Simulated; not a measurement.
ThSb: what relativity and spin–orbit coupling change

```
Th Sb
1.0
     0.00000    3.18918    3.18918
     3.18918    0.00000    3.18918
     3.18918    3.18918    0.00000
Th Sb
1 1
Cartesian
  3.1892 3.1892 3.1892
  0.0000 0.0000 0.0000
```

Atom numbers follow the list: Th1, Sb2.

Structure from Materials Project entry mp-1751 (possibly hypothetical), not relaxed further.

One fixed cell is solved with LDA by LAPW (all electrons) under different relativistic treatments. Pressure is positive in compression.

The runs use a Γ-centred 10×10×10 k mesh, Fermi–Dirac smearing of 0.03 eV, basis error target 1 meV/atom, no spin polarisation.

```tsv
setting	P (GPa)	lowest level at Γ above −25 eV, from the valence-band top or, without a gap, the Fermi level (eV)
scalar-relativistic	-4.55	-18.11
non-relativistic	1.65	?
with spin–orbit coupling	?	-23.89
```

Question: What belongs in the row "non-relativistic", column "lowest level at Γ above −25 eV, from the valence-band top or, without a gap, the Fermi level (eV)"?

Answer: -13.77.

Question: What belongs in the row "with spin–orbit coupling", column "P (GPa)"?

Answer: -4.64.

Cost: 3 timed runs behind this (inputs of 2 atoms) took 11 s to 2.1 min of wall time each, on one thread (processor not recorded). The program was a development build.
